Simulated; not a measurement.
NiAs-type AcSe

Method: PBE, scalar-relativistic; no spin polarisation; PAW, 600 eV, Γ-centred 7×7×3 mesh, 0.05 eV Gaussian smearing. The datasets are the program's generated set soft_2.

```yaml
crystal:
  lattice:
    - [8.58814, 0.00000, 0.00000]
    - [-2.14703, 3.71877, 0.00000]
    - [0.00000, 0.00000, 8.08933]
  atoms:
    - { symbol: Ac, position: [0.00000, 0.00000, 0.00000] }
    - { symbol: Ac, position: [0.00000, 0.00000, 0.50000] }
    - { symbol: Se, position: [0.16667, 0.66667, 0.25000] }
    - { symbol: Se, position: [0.33333, 0.33333, 0.75000] }
    - { symbol: Ac, position: [0.50000, 0.00000, 0.00000] }
    - { symbol: Ac, position: [0.50000, 0.00000, 0.50000] }
    - { symbol: Se, position: [0.66667, 0.66667, 0.25000] }
    - { symbol: Se, position: [0.83333, 0.33333, 0.75000] }
```

The structure was built from a prototype; whether the compound forms in it isn't claimed.

The cell above (space group P6_3/mmc at a tolerance of 0.05 Å) comes from a relaxation within its symmetry on a finer mesh. All atoms were then moved at random (spread 0.10 Å) and the cell was relaxed without symmetry at fixed volume.

A non-hydrostatic stress of up to 0.5 GPa remains in this cell.

Q: What does it relax into?

A: It returns: the energy ends 2.1 meV/atom under the undisturbed cell and space group P6_3/mmc is found again (tolerance 0.05 Å). The test covers only distortions that fit this cell.

step (a selection, trial steps included), E − E(end) (meV/atom) and a bar:
```
        1       77.3 ##############################
        2        7.9 ###
        3        0.2 
        4        0.0 
        5        0.0
```

Scalar-relativistic only: spin–orbit splittings of the heavy atoms' levels are missing. The k-mesh is coarse, so small energy differences aren't converged.

Wall-clock times with 8 atoms in the input, where recorded: PBE single point, 68 s; PBE fixed-volume relaxation, 23 min. They ran on 2 threads of Arm Neoverse V1. Launch command: `dft run input.yaml --threads 2 --pin off --max-ram 3072MiB --backend cpu --events-out ev --progress --plain --runs-dir out`. Each time covers all that its run computed. The hosts were shared, so the times are rough. The program was a development build.
